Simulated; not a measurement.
A starting guess for RuW:

```yaml
crystal:
  lattice:
    - [1.54141, -4.68696, 0.00000]
    - [1.54141, 4.68696, 0.00000]
    - [0.00000, 0.00000, 3.86862]
  atoms:
    - { symbol: W, position: [0.63900, 0.36100, 0.25000] }
    - { symbol: Ru, position: [0.91800, 0.08200, 0.25000] }
    - { symbol: W, position: [0.36100, 0.63900, 0.75000] }
    - { symbol: Ru, position: [0.08200, 0.91800, 0.75000] }
```

Q: What pressure and largest force component does the unnamed program at the r²SCAN level (PAW) find here?

A: 41.8 GPa and 2.83 eV/Å.

Q: Cell and atoms are relaxed under the start's symmetry. What changes?

A: The volume grows by 7.7 % and the energy changes by -456 meV/atom; space group Cmcm. Structure at the end of this first relaxation, on an 11×11×9 k-mesh:
```yaml
crystal:
  lattice:
    - [1.40516, -4.89118, 0.00000]
    - [1.40516, 4.89118, 0.00000]
    - [0.00000, 0.00000, 4.38070]
  atoms:
    - { symbol: W, position: [0.65909, 0.34091, 0.25000] }
    - { symbol: Ru, position: [0.91261, 0.08739, 0.25000] }
    - { symbol: W, position: [0.34091, 0.65909, 0.75000] }
    - { symbol: Ru, position: [0.08739, 0.91261, 0.75000] }
```

The start of the workflow was typed in or built on a structure type; neither database checked (COD, Materials Project) lists it. Its standing as an ambient phase is unchecked. The cell was relaxed with r²SCAN under the symmetry of its start; its stability against distortions is not shown here. The run is not spin-polarised. Spin–orbit coupling is left out wherever it is not named.

Potentials: the later of the program's two PAW sets.
